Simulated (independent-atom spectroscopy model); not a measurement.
Microprobe k-ratios of MgMn₄S₆

Material: MgMn₄S₆, density 3.848 g/cm³ (from a DFT-relaxed cell). Simulated microprobe data: single-scattering Monte Carlo (8000 tracks, Dirac elastic cross sections, Joy-Luo stopping), k-ratios against notional pure-element standards, absorption on the way out, no fluorescence or Coster-Kronig feeding. H to Be give no line.

Beam 20 keV at normal incidence, take-off angle 40°.

```tsv
line	mass share (%)	k-ratio	k / mass fraction	escaping fraction	mean depth (nm)
Mg Kα	5.6	0.0263	0.47	0.34	780
Mn Kα	50.3	0.460	0.91	0.95	630
S Kα	44.1	0.392	0.89	0.75	740
```

Run: 1.1 s of CPU time on 1 thread of Intel(R) Xeon(R) Processor @ 2.60GHz (shared host), peak memory 0.87 GiB. The time includes the standards where they had not yet been cached.
